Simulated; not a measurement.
ZrTa (rock salt), relaxed with PBE (plane waves, PAW): a = b = c = 5.6599 Å, α = β = γ = 90.00°.

```
Item                  Result
--------------------  ------
ΔH_f (eV/atom)          1.15
B₀ by P(V) fit (GPa)    95.5
```

### Question
The same phase is relaxed and computed with PBEsol in the same code. What are the cell and these values now?

### Answer
a = 5.575 Å, b = 5.575 Å, c = 5.575 Å, α = 90.00°, β = 90.00°, γ = 90.00°.

- ΔH_f (eV/atom) = 1.18
- B₀ by P(V) fit (GPa) = 105

Typed or built starts, not in the databases checked: ZrTa, rock salt. Unstable at this level: ZrTa, rock salt with PBEsol. All cells were relaxed under the symmetry of their starts (and spin orders); stability against distortions was not tested throughout. Rows with no word on spin ran without spin polarisation. Spin–orbit coupling is left out wherever it is not named.

Potentials: the earlier of the program's two PAW sets. The files were generated under PBE; for other functionals the program regenerates the frozen cores, and for LDA and PBEsol the local potential too.

The program is a plane-wave DFT code.

Formation energies count from the lowest solids of the elements computed at the same level, not from gases.
